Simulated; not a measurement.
GaN:
```
CELL_PARAMETERS angstrom
      0.00000     2.13408     2.13408
      2.13408     0.00000     2.13408
      2.13408     2.13408     0.00000
ATOMIC_POSITIONS crystal
  Ga 0.00000 0.00000 0.00000
  N  0.50000 0.50000 0.50000
```

x, y and z are the axes in which the lattice vectors are written.

**Question.** Give the high-frequency dielectric tensor and the Born effective charge tensors of the independent atoms from DFPT, the unnamed program at the PBE level (PAW).

**Answer.** 
ε∞:
```
8.55  0.00  0.00
0.00  8.55  0.00
0.00  0.00  8.55
```
Z* of atom 1 (Ga), rows: field, columns: displacement, in e:
```
3.64  0.00  0.00
0.00  3.64  0.00
0.00  0.00  3.64
```
Z* of atom 2 (N), rows: field, columns: displacement, in e:
```
-3.64   0.00   0.00
 0.00  -3.64   0.00
 0.00   0.00  -3.64
```

Static charges for comparison (Bader): Ga1 +1.64, N2 -1.64 e. Born charges measure polarisation by displacement and can exceed these by far.

Space group Fm-3m (rock salt). This is a known high-pressure phase of the composition, computed here at zero pressure and temperature. Symmetry was held in the PBE relaxation; its stability against distortions is not shown here. Spin–orbit coupling is left out wherever it is not named.

Potentials: the later of the program's two PAW sets.
